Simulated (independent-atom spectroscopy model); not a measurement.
## X-ray reflectivity of In / CdTe / InSb / Sn / SrTiO₃

Simulated: specular X-ray reflectivity by Parratt recursion with Névot-Croce roughness and Henke factors; no beam divergence or background; θ is the grazing angle of incidence, not 2θ. Photon energy 6930.3 eV; layers from the top.

| layer | density (g/cm³) | thickness (nm) | roughness of its top (nm) |
| --- | --- | --- | --- |
| In | 6.25 | 23.8 | 0.6 |
| CdTe | 5.78 | 2.34 | 0.78 |
| InSb | 5.06 | 2.32 | 0.28 |
| Sn | 6.46 | 4.63 | 0.46 |
| SrTiO₃ | 5.12 | substrate | 0.18 |

```csv
θ (°),log₁₀ R
0.08,-0.02
0.11,-0.03
0.14,-0.04
0.17,-0.06
0.2,-0.07
0.23,-0.08
0.26,-0.10
0.29,-0.13
0.32,-0.16
0.35,-0.22
0.38,-0.36
0.41,-0.63
0.44,-0.94
0.47,-1.17
0.5,-1.28
0.53,-1.37
0.56,-1.63
0.59,-1.97
0.62,-1.90
0.65,-1.78
0.68,-1.90
0.71,-2.29
0.74,-2.67
0.77,-2.38
0.8,-2.22
0.83,-2.33
0.86,-2.69
0.89,-3.07
0.92,-2.85
0.95,-2.68
0.98,-2.74
1.01,-3.00
1.04,-3.27
1.07,-3.25
1.1,-3.15
1.13,-3.17
1.16,-3.29
1.19,-3.44
1.22,-3.53
1.25,-3.59
1.28,-3.62
1.31,-3.60
1.34,-3.58
1.37,-3.67
1.4,-3.92
1.43,-4.19
1.46,-4.01
1.49,-3.78
1.52,-3.76
1.55,-3.97
1.58,-4.53
1.61,-4.70
1.64,-4.15
1.67,-3.96
1.7,-4.05
1.73,-4.44
1.76,-5.22
1.79,-4.73
1.82,-4.35
1.85,-4.32
```

The reflectivity stays below one half from 0.38° on. Away from its ends the grid shows 8 minima deeper than 0.02 in log₁₀ R, and log₁₀ R is -4.3 at 1.85°.
